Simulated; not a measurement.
A starting guess for SnSe2:

```yaml
crystal:
  lattice:
    - [6.23454, 0.00000, 0.00000]
    - [0.00000, 6.23454, 0.00000]
    - [0.00000, 0.00000, 4.01507]
  atoms:
    - { symbol: Sn, position: [0.00000, 0.00000, 0.00000] }
    - { symbol: Sn, position: [0.50000, 0.50000, 0.50000] }
    - { symbol: Se, position: [0.30496, 0.30496, 0.00000] }
    - { symbol: Se, position: [0.80496, 0.19504, 0.50000] }
    - { symbol: Se, position: [0.19504, 0.80496, 0.50000] }
    - { symbol: Se, position: [0.69504, 0.69504, 0.00000] }
```

Problem. What pressure and largest force component does PBE (plane waves, PAW) find here?

Solution. 6.0 GPa and 0.09 eV/Å.

Problem. Cell and atoms are relaxed under the start's symmetry. What changes?

Solution. The volume grows by 11.2 % and the energy changes by -49 meV/atom; space group P4_2/mnm. Structure at the end of this first relaxation, on a coarse k-mesh:
```yaml
crystal:
  lattice:
    - [6.57547, 0.00000, 0.00000]
    - [0.00000, 6.57547, 0.00000]
    - [0.00000, 0.00000, 4.01528]
  atoms:
    - { symbol: Sn, position: [0.00000, 0.00000, 0.00000] }
    - { symbol: Sn, position: [0.50000, 0.50000, 0.50000] }
    - { symbol: Se, position: [0.30699, 0.30699, 0.00000] }
    - { symbol: Se, position: [0.80699, 0.19301, 0.50000] }
    - { symbol: Se, position: [0.19301, 0.80699, 0.50000] }
    - { symbol: Se, position: [0.69301, 0.69301, 0.00000] }
```

The cell is a constructed one: a structure type filled with these elements; neither database checked (COD, Materials Project) lists it. COD files the formula under space group No. 164, 217, so this cell is another polymorph or a model. Whether it is the stable phase at ambient conditions was not checked. Symmetry was held in the PBE relaxation; its stability against distortions is not shown here. Scalar-relativistic: spin–orbit coupling is off unless named, which matters more the heavier the elements.

Potentials: the later of the program's two PAW sets.
